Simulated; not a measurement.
The relaxed structure here is a generated cell of Ir: the first start was made by placing the elements on the sites of a structure type, and the end was not matched to a known phase here, so it may be hypothetical. Known forms of Ir include space group No. 225.

A relaxed structure of Ir. Computed with r2SCAN (plane waves to 500 eV, PAW, scalar-relativistic).

```cif
data_Ir8
_chemical_formula_sum 'Ir8'
_space_group_name_H-M_alt 'P 1'
_space_group_IT_number 1
_cell_length_a 5.17585
_cell_length_b 4.65484
_cell_length_c 5.03642
_cell_angle_alpha 90.000
_cell_angle_beta 104.689
_cell_angle_gamma 90.000
loop_
_space_group_symop_operation_xyz
  'x, y, z'
loop_
_atom_site_label
_atom_site_type_symbol
_atom_site_fract_x
_atom_site_fract_y
_atom_site_fract_z
_atom_site_occupancy
Ir1 Ir 0.61096 0.66007 0.21581 1
Ir2 Ir 0.86341 0.34023 0.65019 1
Ir3 Ir 0.13659 0.84023 0.84981 1
Ir4 Ir 0.38904 0.16007 0.28419 1
Ir5 Ir 0.38904 0.33993 0.78419 1
Ir6 Ir 0.13659 0.65977 0.34981 1
Ir7 Ir 0.86341 0.15977 0.15019 1
Ir8 Ir 0.61096 0.83993 0.71581 1
```

**Question.** Find the space group and the Wyckoff positions (tolerance 0.01 Å).

**Answer.** Space group P2₁/c (No. 14); a = 5.1758 Å, b = 4.6548 Å, c = 5.0364 Å, α = γ = 90.00°, β = 104.69°

```csv
atom,site,symmetry,x,y,z
Ir,4e,1,0.3890,0.1601,0.2842
Ir,4e,1,0.1366,0.6598,0.3498
```

**Question.** Give the shortest distances between elements (the closest pairs, up to four, under 3.6 Å).

**Answer.** Ir–Ir 2.63 Å.

| Property | Value |
|---|---|
| Volume per atom | 14.67 Å³ |
| Band gap | zero (metallic) |
| Density of states at the Fermi level | about 0.97 states/eV/atom (0.05 eV Fermi–Dirac broadening, 9×10×10 k-mesh) |

No spin polarisation in the result.

It was reached from a disturbed copy of a Pa-3 (No. 205) cell, against which it lies -0.21 eV/atom.
